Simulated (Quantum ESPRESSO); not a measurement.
Kohn-Sham bands of TaS₂ monolayer

```yaml
crystal:
  lattice:
    - [3.33763, 0.00000, 0.00000]
    - [-1.66882, 2.89047, 0.00000]
    - [0.00000, 0.00000, 17.10143]
  atoms:
    - { symbol: Ta, position: [0.66667, 0.33333, 0.99996] }
    - { symbol: S, position: [0.00000, 0.00000, 0.90932] }
    - { symbol: S, position: [0.00000, 0.00000, 0.09068] }
```

Cell from Materials Project (mp-10014), symmetrised, no further relaxation. Method: PBEsol plane waves in Quantum ESPRESSO 7.5 (PseudoDojo norm-conserving files, 47 Ry, no spin polarisation, no spin-orbit coupling), Bloch states on a 12×12×1 mesh through Γ, Wannier90 4.0.1. Density: 12×12×1 mesh, cold smearing 0.01 Ry. The layer is cut from the bulk entry, unrelaxed, and repeats every 17.1 Å along c. Spin-orbit coupling is left out although heavy elements are present.

Energies are relative to the Fermi level; weights are on the orthonormalised atomic waves of the pseudopotential files, averaged over the group. 25 electrons a cell are treated as valence.

```
bands  from (eV)  to (eV)        filling  weight on atomic waves
-----  ---------  -------  -------------  ----------------------
1         -67.97   -67.96         filled                       ?
2–4       -34.64   -34.34         filled                       ?
5–6       -14.00   -11.79         filled                       ?
7–12       -5.74    -0.90         filled                       ?
13         -0.38     1.09  partly filled                       ?
```

Question: Which atomic shells make up each group?

Answer: 
- 1, weight on atomic waves: Ta 5s 98 %
- 2–4, weight on atomic waves: Ta 5p 98 %
- 5–6, weight on atomic waves: S 3s 78 %, Ta 5d 11 %, Ta 6s 8 %
- 7–12, weight on atomic waves: S 3p 70 %, Ta 5d 23 %
- 13, weight on atomic waves: Ta 5d 72 %, S 3p 22 %

No gap over 0.05 eV opens at the Fermi level at this level of theory.
